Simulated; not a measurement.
A starting guess for TaGe:

```
CELL_PARAMETERS angstrom
      5.69390     0.00000     0.00000
     -2.84695     4.93106     0.00000
      0.00000     0.00000     4.59449
ATOMIC_POSITIONS crystal
  Ta 0.50000 0.00000 0.00000
  Ta 0.50000 0.50000 0.00000
  Ta 0.00000 0.50000 0.00000
  Ge 0.00000 0.00000 0.00000
  Ge 0.33333 0.66667 0.50000
  Ge 0.66667 0.33333 0.50000
```

Q: What pressure does DFT-PBE with PAW potentials find here?

A: -8.2 GPa.

Q: Cell and atoms are relaxed under the start's symmetry. What changes?

A: The volume shrinks by 6.9 % and the energy changes by -45 meV/atom; space group P6/mmm. Structure at the end of this first relaxation, on a coarse k-mesh:
```
CELL_PARAMETERS angstrom
      5.61550     0.00000     0.00000
     -2.80775     4.86317     0.00000
      0.00000     0.00000     4.39991
ATOMIC_POSITIONS crystal
  Ta 0.50000 0.00000 0.00000
  Ta 0.50000 0.50000 0.00000
  Ta 0.00000 0.50000 0.00000
  Ge 0.00000 0.00000 0.00000
  Ge 0.33333 0.66667 0.50000
  Ge 0.66667 0.33333 0.50000
```

The cell is a constructed one: a structure type filled with these elements; neither database checked (COD, Materials Project) lists it. Its standing as an ambient phase is unchecked. The PBE relaxation kept the symmetry of its start; whether a distortion lowers the energy is not shown. No spin polarisation was allowed. Spin–orbit coupling is left out wherever it is not named.

Potentials: the later of the program's two PAW sets.
